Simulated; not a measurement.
# How much do the gradients of MgSb2P2O10 depend on the method?

Cell: a Materials Project structure (computed, not necessarily an observed phase), taken as it stands.

```yaml
crystal:
  lattice:
    - [5.49451, 0.00000, 0.00000]
    - [-0.40053, 5.50640, 0.00000]
    - [-2.43468, -2.42205, 7.10122]
  atoms:
    - { symbol: Mg, position: [0.74619, 0.39603, 0.70598] }
    - { symbol: Sb, position: [0.00928, 0.98926, 0.49850] }
    - { symbol: Sb, position: [0.02330, 0.03651, 0.04259] }
    - { symbol: P, position: [0.31422, 0.60590, 0.72566] }
    - { symbol: P, position: [0.66562, 0.39333, 0.26792] }
    - { symbol: O, position: [0.60126, 0.68375, 0.85480] }
    - { symbol: O, position: [0.31539, 0.31582, 0.60972] }
    - { symbol: O, position: [0.37463, 0.30250, 0.15823] }
    - { symbol: O, position: [0.70603, 0.68634, 0.36861] }
    - { symbol: O, position: [0.08243, 0.92185, 0.26941] }
    - { symbol: O, position: [0.90643, 0.08796, 0.71526] }
    - { symbol: O, position: [0.26494, 0.76747, 0.58736] }
    - { symbol: O, position: [0.10924, 0.61808, 0.81953] }
    - { symbol: O, position: [0.75762, 0.26582, 0.42792] }
    - { symbol: O, position: [0.82342, 0.32940, 0.13369] }
```

Atom numbers follow the list; atoms alike are taken as one site, whose name carries the number of the first.

First run. All values are calculated (DFT, PBE, plane waves and PAW, scalar-relativistic, 420 eV cutoff, Γ-centred 6×6×5 k-points, Fermi–Dirac smearing 0.05 eV), not measured.

```json
{"site": "Mg", "atom": "1", "V_zz (10²¹ V/m²)": "-2.64", "η": "0.89"}
{"site": "Sb2", "atom": "2", "V_zz (10²¹ V/m²)": "-30.0", "η": "0.26"}
{"site": "Sb3", "atom": "3", "V_zz (10²¹ V/m²)": "-23.4", "η": "0.07"}
{"site": "P4", "atom": "4", "V_zz (10²¹ V/m²)": "-3.63", "η": "0.46"}
{"site": "P5", "atom": "5", "V_zz (10²¹ V/m²)": "1.50", "η": "0.76"}
{"site": "O6", "atom": "6", "V_zz (10²¹ V/m²)": "8.90", "η": "0.43"}
{"site": "O7", "atom": "7", "V_zz (10²¹ V/m²)": "10.29", "η": "0.83"}
{"site": "O8", "atom": "8", "V_zz (10²¹ V/m²)": "11.86", "η": "0.15"}
{"site": "O9", "atom": "9", "V_zz (10²¹ V/m²)": "12.27", "η": "0.29"}
{"site": "O10", "atom": "10", "V_zz (10²¹ V/m²)": "14.97", "η": "0.31"}
{"site": "O11", "atom": "11", "V_zz (10²¹ V/m²)": "15.02", "η": "0.26"}
{"site": "O12", "atom": "12", "V_zz (10²¹ V/m²)": "12.98", "η": "0.21"}
{"site": "O13", "atom": "13", "V_zz (10²¹ V/m²)": "8.99", "η": "0.52"}
{"site": "O15", "atom": "15", "V_zz (10²¹ V/m²)": "11.25", "η": "0.33"}
```

Second run. The same atoms and settings, except that the functional is r2SCAN and the cutoff is 500 eV.

Problem. What does the second run give?

Solution. 

```json
{"site": "Mg", "atom": "1", "V_zz": "-2.63", "η": "0.87", "change of V_zz": "+0.01"}
{"site": "Sb2", "atom": "2", "V_zz": "-31.6", "η": "0.25", "change of V_zz": "-1.56"}
{"site": "Sb3", "atom": "3", "V_zz": "-24.5", "η": "0.07", "change of V_zz": "-1.03"}
{"site": "P4", "atom": "4", "V_zz": "-3.89", "η": "0.45", "change of V_zz": "-0.26"}
{"site": "P5", "atom": "5", "V_zz": "1.61", "η": "0.74", "change of V_zz": "+0.11"}
{"site": "O6", "atom": "6", "V_zz": "9.04", "η": "0.42", "change of V_zz": "+0.14"}
{"site": "O7", "atom": "7", "V_zz": "10.45", "η": "0.81", "change of V_zz": "+0.16"}
{"site": "O8", "atom": "8", "V_zz": "11.99", "η": "0.15", "change of V_zz": "+0.13"}
{"site": "O9", "atom": "9", "V_zz": "12.44", "η": "0.29", "change of V_zz": "+0.17"}
{"site": "O10", "atom": "10", "V_zz": "14.98", "η": "0.32", "change of V_zz": "+0.01"}
{"site": "O11", "atom": "11", "V_zz": "15.26", "η": "0.24", "change of V_zz": "+0.24"}
{"site": "O12", "atom": "12", "V_zz": "13.09", "η": "0.20", "change of V_zz": "+0.11"}
{"site": "O13", "atom": "13", "V_zz": "9.16", "η": "0.49", "change of V_zz": "+0.17"}
{"site": "O15", "atom": "15", "V_zz": "11.38", "η": "0.33", "change of V_zz": "+0.13"}
```

The largest change of V_zz is on Sb2, from -30.0 to -31.6. In per cent, |V_zz| changes by 0 on Mg, +4 to +5 on Sb, +7 on P, 0 to +2 on O (all sites that start above 0.5). The table leaves out 1 of the 15 sites, with |V_zz| up to 10.90; their tensors move by 0.14 at most along any direction. The statements above cover all sites.

Without spin–orbit coupling (the program notes it for Sb) the gradients can shift by some per cent, and by up to a factor of two, as the program warns. With these PAW files V_zz is typically within 2 to 3 % of all-electron values, but misses above 10 % occur on Sb.
For the second run: At this cell the principal stresses reach 6 GPa in size with r2SCAN, which can matter for small gradients. The largest force is 0.7 eV/Å, so the atoms aren't at the calculated equilibrium and relaxing them would move these values.

Cost: of two timed runs behind this (inputs of 15 atoms), the shorter took 5.1 min of wall time and the longer 9.8 min, on one thread of Intel Xeon at 2.5 GHz (Skylake/Cascade Lake). Launch command: `dft run input.yaml --threads 1 --pin off --max-ram 3072MiB --backend cpu --events-out ev --progress --plain --runs-dir out`. The hosts were shared with other jobs. The program was a development build.
